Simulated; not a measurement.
Consider the following.

In2O3:
```
In2O3
1.0
    5.12625     3.30322     0.00000
   -5.12625     3.30322     0.00000
   -2.55838     0.00000     5.39809
In O
4 6
Direct
  0.73600   0.05963   0.40577
  0.94037   0.26400   0.90577
  0.05963   0.73600   0.09423
  0.26400   0.94037   0.59423
  0.62099   0.19678   0.61904
  0.80322   0.37901   0.11904
  0.96116   0.96116   0.25000
  0.03884   0.03884   0.75000
  0.19678   0.62099   0.88096
  0.37901   0.80322   0.38096
```

This is the PBE-relaxed structure. Cartesian axes are those of the cell as given.

Question: All from plane-wave PAW PBE, unless another level is named. Give the band gap.

Answer: 1.19 eV (indirect).

Question: Give the smallest direct gap on the standard path.

Answer: 1.26 eV.

Question: Predict the formation energy from the elements (no fitted shifts).

Answer: -1.34 eV/atom.

Question: What about the conduction-band minimum?

Answer: at Γ.

Question: And the valence-band maximum?

Answer: off the standard path, at k = (0.177, -0.177, -0.073) in fractions of the reciprocal vectors.

Space group C2/c. The start of the workflow was typed in or built on a structure type; neither database checked (COD, Materials Project) lists it. It is not the phase usual at ambient conditions (space group No. 206). Symmetry was held in the PBE relaxation; its stability against distortions is not shown here. The references are the lowest solids computed at this level, not always the standard phases (solids in place of the gases). Spin–orbit coupling is left out wherever it is not named.

Potentials: the earlier of the program's two PAW sets.
